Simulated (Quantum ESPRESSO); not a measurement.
**Electric field gradients in NaAsF6 (changed cell)**

```xyz
8
Lattice="0.0000 3.9631 4.0229 3.9631 0.0000 4.0229 3.9631 3.9631 0.0000" Properties=species:S:1:pos:R:3 pbc="T T T"
Na     3.9631     3.9631     4.0229
As     0.0000     0.0000     0.0000
F      3.9631     3.9631     6.2894
F      3.9631     3.9631     1.7564
F      6.1736     3.9631     4.0229
F      1.7527     3.9631     4.0229
F      3.9631     6.1736     4.0229
F      3.9631     1.7527     4.0229
```
The cell was made here from a computed Materials Project entry: strained by +1 % along the cube axis and by -0.5 % across it, atoms relaxed (PBE without dispersion, pw.x of a modified build of Quantum ESPRESSO, symmetry kept). The parent is NaAsF6 in Fm-3m; whether this form has been observed was not checked. Stability against distortions was not tested.

Computed: field gradients by the PAW reconstruction of the field gradient on a scalar-relativistic PBE ground state (Quantum ESPRESSO, JTH datasets), 30 Ha, k-mesh 5×5×5 through Γ.

```tsv
site	site symmetry	Vzz (10²¹ V/m²)	η_Q	∣C_Q∣ (MHz)
Na (atom 1)	4/mmm	0.28	0.00	0.69 (²³Na)
As (atom 2)	4/mmm	under 0.2	–	under 1.5 (⁷⁵As)
F1 (atoms 3, 4)	4mm	20.90	0.00	–
F2 (atoms 5, 6, 7, 8)	m2m	20.72	0.00	–
```

Quadrupole moments taken as inputs (sizes, barn, from the tables of PySCF and pymatgen): ²³Na 0.104, ⁷⁵As 0.314.

Convention: |Vzz| is the largest principal value, η_Q = (Vxx − Vyy)/Vzz, |C_Q| = |eQVzz/h|. Cores are frozen. Against all-electron runs on small test molecules, this scheme's |Vzz| missed by −6 to +4 % (−29 % in KF) on F. Na had no test against all-electron runs.
